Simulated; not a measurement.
Co:
```
CELL_PARAMETERS angstrom
      2.49516     0.00000     0.00000
     -1.24758     2.16087     0.00000
      0.00000     0.00000     4.02931
ATOMIC_POSITIONS crystal
  Co 0.66667 0.33333 0.25000
  Co 0.33333 0.66667 0.75000
```
The run started spin-polarised and ended ferromagnetic.

Relaxed with PBE. Special points in fractions of this cell's reciprocal vectors: Γ (0.000, 0.000, 0.000); M (0.500, 0.000, 0.000); K (0.333, 0.333, 0.000); A (0.000, 0.000, 0.500); L (0.500, 0.000, 0.500); H (0.333, 0.333, 0.500).

Task: List the band energies nearest the Fermi level at these points for plane-wave PAW PBE.

Result: In eV from the Fermi level; about four levels below and three above (degenerate sets whole), none deeper than 8.9 eV; … stands for higher levels left out; points with the same levels are listed once.

| k | below | above |
|---|---|---|
| Γ ↑ | -1.95 -1.95 -0.83 -0.83 -0.15 | … |
| M ↑ | -2.19 -0.70 -0.60 -0.55 | 1.26 3.26 … |
| K ↑ | -1.93 -0.93 -0.93 -0.81 | 4.41 … |
| A ↑ | -1.14 -1.14 -1.14 -1.14 | … |
| L ↑ | -1.08 -1.08 -0.61 -0.61 | 1.52 1.52 … |
| H ↑ | -1.90 -1.90 -0.78 -0.78 | 5.63 5.63 … |
| Γ ↓ | -0.58 -0.58 -0.23 -0.16 -0.16 | 1.08 1.08 … |
| M ↓ | -1.92 -1.12 -1.03 -0.61 | 1.21 1.35 1.38 |
| K ↓ | -2.69 -1.37 -1.37 -0.30 | 0.93 0.93 1.10 |
| A ↓ | -1.02 -1.02 -1.02 -1.02 | 0.74 0.74 0.74 0.74 |
| L ↓ | -2.38 -2.38 -0.05 -0.05 | 0.21 0.21 1.31 1.31 |
| H ↓ | -1.76 -1.76 -0.17 -0.17 | 1.10 1.10 6.28 6.28 |

Space group P6_3/mmc (hcp (Mg type)). Symmetry was held in the PBE relaxation. Magnetic state: ferromagnetic, chosen from 5 collinear starts compared on coarse meshes (ties went to the first, and starts can fall back to one state), not a proven ground state. Textbook magnetic order: ferromagnetic.

Potentials: the earlier of the program's two PAW sets.
